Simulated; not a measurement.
Sb2Au in space group Pa-3 (No. 205; Sb on 8c, Au on 4a) at seven volumes, PBEsol in a plane-wave PAW code, the cubic cell fixed and the atoms relaxed at each. One row is withheld.

| V (Å³/atom) | P (GPa) |
|---|---|
| 22.542 | 10.39 |
| 23.285 | 6.29 |
| 24.029 | ? |
| 24.772 | 0.00 |
| 25.515 | -2.38 |
| 26.258 | -4.34 |
| 27.001 | -5.96 |

**Question.** Fit the shown pressures and predict the withheld one.

**Answer.** Third-order Birch–Murnaghan: P = (3/2)B₀(x^(7/2) − x^(5/2))[1 + (3/4)(B′ − 4)(x − 1)] with x = (V₀/V)^(2/3). Least squares on the six rows gives V₀ = 24.772 Å³/atom, B₀ = 86.44 GPa, B′ = 5.15. At V = 24.029, x = 1.0205 and P = 2.85 GPa. The run itself gave 2.86 GPa.

The workflow started from a Materials Project entry (that database holds measured and hypothetical structures alike); the Crystallography Open Database files this formula in space group No. 205, but the cells were not matched. Whether it is the stable phase at ambient conditions was not checked. Symmetry was held in the PBEsol relaxation; its stability against distortions is not shown here. Scalar-relativistic: spin–orbit coupling is off unless named, which matters more the heavier the elements.

Potentials: the later of the program's two PAW sets.
